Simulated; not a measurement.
**Stress against strain in La**

```xyz
2
Lattice="3.7500 0.0000 0.0000 -1.8750 3.2476 0.0000 0.0000 0.0000 6.0700" Properties=species:S:1:pos:R:3 pbc="T T T"
La    0.0000    2.1651    1.5175
La    1.8750    1.0825    4.5525
```

Atoms are numbered in the order listed.

The cell comes from COD entry 9008503, which wasn't checked; take it as a given geometry. It differs from other determinations.

Spin–orbit coupling is left out, though it moves levels of the heavy atoms by tenths of an eV or more.

The calculation used DFT, LDA, all-electron LAPW, scalar-relativistic.

Numerical set-up: a Γ-centred 11×11×6 k mesh, Fermi–Dirac smearing of 0.05 eV, basis error target 0.25 meV/atom, no spin polarisation.

The strain is applied along the Cartesian axes of the cell as listed (the other components stay zero). Fractional coordinates are held (clamped ions).

σ is the change of stress from the unstrained cell, whose pressure is -3.00 GPa (positive in compression); in σ tension is positive, so slopes are stress–strain coefficients at that pressure. In a metal the k mesh adds noise.

Only quantities that a quadratic follows smoothly over the whole series are listed; rougher ones are left out.

| εxx = εyy | σzz (GPa) | σxx (GPa) |
| --- | --- | --- |
| -0.0200 | -0.68 | -0.90 |
| -0.0100 | -0.33 | -0.44 |
| 0.0000 | 0.00 | 0.00 |
| 0.0200 | 0.52 | 0.87 |

Q: Fit the series and read off the stiffness at zero strain.

A: Least-squares fits y = p0 + p1 x + p2 x² to the rows give σzz (GPa): p1 = 30.1, p2 = -190; σxx (GPa): p1 = 44.2, p2 = -43. So C13 + C23 = 30 GPa and C11 + C12 = 44 GPa, for these axes.

Q: One run, at εxx = εyy = 0.0100, is withheld. Predict its row.

A: The fits give 0.28, 0.44; the run gave 0.28, 0.44.

Time and hardware: 5 timed runs behind this (inputs of 2 atoms) took 12 to 24 s of wall time each (median 14 s), on one thread of Intel Xeon 6975P-C (Granite Rapids). Launch command: `dft run input.yaml --threads 1 --pin off --max-ram 3072MiB --backend cpu --events-out ev --progress --plain --runs-dir out`. The hosts were shared, and the program was a development build.
